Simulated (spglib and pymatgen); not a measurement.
```cif
data_S54Zn54
_chemical_formula_sum 'Zn54 S54'
_space_group_name_H-M_alt 'R3m :H'
_space_group_IT_number 160
_space_group_name_Hall 'R 3 -2"'
_cell_length_a 3.87544
_cell_length_b 3.87544
_cell_length_c 169.50821
_cell_angle_alpha 90.000
_cell_angle_beta 90.000
_cell_angle_gamma 120.000
loop_
_atom_site_label
_atom_site_type_symbol
_atom_site_symmetry_multiplicity
_atom_site_Wyckoff_symbol
_atom_site_fract_x
_atom_site_fract_y
_atom_site_fract_z
_atom_site_occupancy
Zn1 Zn 3 a 0.00000 0.00000 0.00000 1
Zn2 Zn 3 a 0.00000 0.00000 0.94440 1
Zn3 Zn 3 a 0.00000 0.00000 0.88890 1
Zn4 Zn 3 a 0.00000 0.00000 0.83330 1
Zn5 Zn 3 a 0.00000 0.00000 0.77780 1
Zn6 Zn 3 a 0.00000 0.00000 0.72220 1
Zn7 Zn 3 a 0.00000 0.00000 0.64817 1
Zn8 Zn 3 a 0.00000 0.00000 0.59257 1
Zn9 Zn 3 a 0.00000 0.00000 0.51847 1
Zn10 Zn 3 a 0.00000 0.00000 0.48147 1
Zn11 Zn 3 a 0.00000 0.00000 0.42597 1
Zn12 Zn 3 a 0.00000 0.00000 0.35187 1
Zn13 Zn 3 a 0.00000 0.00000 0.29633 1
Zn14 Zn 3 a 0.00000 0.00000 0.24073 1
Zn15 Zn 3 a 0.00000 0.00000 0.20373 1
Zn16 Zn 3 a 0.00000 0.00000 0.12963 1
Zn17 Zn 3 a 0.00000 0.00000 0.07403 1
Zn18 Zn 3 a 0.00000 0.00000 0.03703 1
S1 S 3 a 0.00000 0.00000 0.98610 1
S2 S 3 a 0.00000 0.00000 0.93060 1
S3 S 3 a 0.00000 0.00000 0.87500 1
S4 S 3 a 0.00000 0.00000 0.81950 1
S5 S 3 a 0.00000 0.00000 0.76390 1
S6 S 3 a 0.00000 0.00000 0.70830 1
S7 S 3 a 0.00000 0.00000 0.63427 1
S8 S 3 a 0.00000 0.00000 0.57867 1
S9 S 3 a 0.00000 0.00000 0.50467 1
S10 S 3 a 0.00000 0.00000 0.46757 1
S11 S 3 a 0.00000 0.00000 0.41207 1
S12 S 3 a 0.00000 0.00000 0.33797 1
S13 S 3 a 0.00000 0.00000 0.28243 1
S14 S 3 a 0.00000 0.00000 0.22683 1
S15 S 3 a 0.00000 0.00000 0.18983 1
S16 S 3 a 0.00000 0.00000 0.11573 1
S17 S 3 a 0.00000 0.00000 0.06023 1
S18 S 3 a 0.00000 0.00000 0.02313 1
```

### Question
How many optical modes are there at Γ, of which symmetry, and which show in IR and Raman spectra?

### Answer
Point group 3m, 36 atoms in the primitive cell, 108 modes. Γ = 36A1 + 36E. Acoustic: A1 + E. IR active: 35A1 + 35E. Raman active: 35A1 + 35E. Silent: none. (Labels as in phonopy's character tables, standard setting.)

The structure is the DFT-relaxed one (GGA, GGA+U or r2SCAN) of Materials Project entry mp-1202182. Worked out with spglib and pymatgen to 0.01 Å.
